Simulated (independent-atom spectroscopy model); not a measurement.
Calculated thin-foil intensities (RBEB ionisation, xraylib yields and rates) for an ideal detector. Only a fixed set of main lines is modelled (Kα, Kβ; from Sc Lℓ, Lη, Lα, Lβ1-4,6,15, Lγ1-3; from Gd Mα and Mβ, which are rough), and Siegbahn partners within 80 eV are merged at their weighted mean. Lines under 0.5 % are left out. Conditions: 200 keV beam, spectrum up to 40 keV.

Question: Every element of the compound shows at least one peak. Which elements are present, and in what ratio?

| energy (keV) | relative intensity |
| --- | --- |
| 0.525 | 64.8 |
| 1.037 | 1.8 |
| 1.068 | 0.68 |
| 1.188 | 36.3 |
| 1.219 | 15.3 |
| 1.291 | 2.0 |
| 3.795 | 3.8 |
| 4.142 | 1.2 |
| 4.285 | 100.0 |
| 4.620 | 44.7 |
| 4.690 | 17.7 |
| 4.781 | 0.85 |
| 4.935 | 15.2 |
| 5.281 | 6.9 |
| 5.549 | 4.0 |
| 9.876 | 30.5 |
| 10.980 | 4.4 |
| 30.625 | 7.7 |
| 30.973 | 14.3 |
| 34.964 | 4.2 |
| 35.819 | 0.87 |

In this model the signal per atom, relative to the largest, is 0.510 for the peak at 0.525, 1.00 for the peak at 1.188, 0.919 for the peak at 4.285.

Answer: Cs₆Ge₂O₇. Assignments: 0.525 O Kα1,2, 1.037 Ge Lℓ, 1.068 Ge Lη, 1.188 Ge Lα1,2, 1.219 Ge Lβ1, 1.291 Ge Lβ3,4, 3.795 Cs Lℓ, 4.142 Cs Lη, 4.285 Cs Lα1,2, 4.620 Cs Lβ1, 4.690 Cs Lβ3,4, 4.781 Cs Lβ6, 4.935 Cs Lβ2,15, 5.281 Cs Lγ1, 5.549 Cs Lγ2,3, 9.876 Ge Kα1,2, 10.980 Ge Kβ1,3, 30.625 Cs Kα2, 30.973 Cs Kα1, 34.964 Cs Kβ1,3, 35.819 Cs Kβ2. Intensity over signal per atom gives O 64.8/0.510 ≈ 130, Ge 36.3/1.00 ≈ 36, Cs 100.0/0.919 ≈ 110, in the ratio 7 : 2 : 6.
